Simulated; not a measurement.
CaSi3Pt:
```yaml
crystal:
  lattice:
    - [-2.12876, 2.12876, 4.93661]
    - [2.12876, -2.12876, 4.93661]
    - [2.12876, 2.12876, -4.93661]
  atoms:
    - { symbol: Ca, position: [0.00214, 0.00214, 0.00000] }
    - { symbol: Si, position: [0.40185, 0.40185, 0.00000] }
    - { symbol: Si, position: [0.26170, 0.76170, 0.50000] }
    - { symbol: Si, position: [0.76170, 0.26170, 0.50000] }
    - { symbol: Pt, position: [0.64403, 0.64403, 0.00000] }
```

Relaxed with PBE.

**Question.** Map the electron localisation function on the plane through (0.002, 0.002, 0.000) spanned by u = [1, 1, 0] and v = [1, 0, 1] in lattice vectors, from PBE (plane waves, PAW).

**Answer.** x is the fraction of u, y of v (the angle between them is 90°; rows are the nearest grid lines); atoms in the plane: Ca at (0.00, 0.00), Si at (0.40, 0.00), Si at (0.76, 0.50), Si at (0.26, 0.50), Pt at (0.64, 0.00).
```
|8999500012356523645844677777433420049998|
|9999400012357632435843677776433320039999|
|9998200012357753336843577776433320028999|
|9995000112457886557843456664334421005999|
|8851001233467898777743344443455432001588|
|3210012345578999877643333334676653100133|
|0000024555679999876543333457887665310000|
|0000245665568998764333334678876677631000|
|0001356764347998753212345788753578753100|
|0001357753335899752111246787433379874100|
|0012367753654799742101246775355479974200|
|0012367753654799742101246775355479974200|
|0001357753335899752111246787433379874100|
|0001356764347998753212345788753578753100|
|0000245665568998764333334678876677631000|
|0000024555679999876543333457887665310000|
|3210012345578999877643333334676653100123|
|8851001233467898777743344443455432001588|
|9995000112457886557843456664334421005999|
|9998200012357753336843577776433320028999|
|9999400012357632435843677776433320039999|
|8999500012356523645844677777433420049998|
```
Scale: ten equal steps from 0.024 (start of '0') to 0.862 (end of '9'), in the order '0123456789'; x runs from 0.000 to 1.00, y from 0.000 (bottom) to 1.00 (top).

The density is the valence pseudo-density with augmentation charge, so density and ELF within about 1 Å of a nucleus are not all-electron values.

Space group I4mm. The first step of the workflow began from a Materials Project structure, measured or hypothetical; the Crystallography Open Database copy checked does not list it. Whether it is the stable phase at ambient conditions was not checked. Symmetry was held in the PBE relaxation; of distortions, only those at the zone centre were tested. The run is not spin-polarised. Scalar-relativistic: spin–orbit coupling is off unless named, which matters more the heavier the elements.

Potentials: the later of the program's two PAW sets.
